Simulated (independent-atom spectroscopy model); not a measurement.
**X-ray reflectivity of W / TiSi₂ / La₂O₃ / Al₂O₃**

Calculated: specular X-ray reflectivity by Parratt recursion with Névot-Croce roughness and Henke factors; no beam divergence or background; θ is the grazing angle of incidence, not 2θ. Photon energy 6930.3 eV; layers from the top.

| layer | density (g/cm³) | thickness (nm) | roughness of its top (nm) |
| --- | --- | --- | --- |
| W | 16.8 | 5.31 | 0.65 |
| TiSi₂ | 3.85 | 5.57 | 0.27 |
| La₂O₃ | 6.5 | 7.64 | 0.12 |
| Al₂O₃ | 3.95 | substrate | 0.83 |

```
θ (°)  log₁₀ R
  0.1    -0.02
 0.15    -0.03
  0.2    -0.04
 0.25    -0.05
  0.3    -0.06
 0.35    -0.09
  0.4    -0.15
 0.45    -0.26
  0.5    -0.33
 0.55    -0.36
  0.6    -0.43
 0.65    -0.54
  0.7    -0.70
 0.75    -0.87
  0.8    -1.05
 0.85    -1.27
  0.9    -1.55
 0.95    -1.91
    1    -2.28
 1.05    -2.60
  1.1    -2.98
 1.15    -3.74
  1.2    -3.84
 1.25    -3.07
  1.3    -2.76
 1.35    -2.63
  1.4    -2.57
 1.45    -2.56
  1.5    -2.58
 1.55    -2.62
  1.6    -2.72
 1.65    -2.87
  1.7    -3.07
 1.75    -3.32
  1.8    -3.58
 1.85    -3.84
  1.9    -4.09
 1.95    -4.37
    2    -4.62
 2.05    -4.65
```

The reflectivity stays below one half from 0.5° on. Away from its ends the grid shows 1 minimum deeper than 0.02 in log₁₀ R, and log₁₀ R is -4.6 at 2.05°.
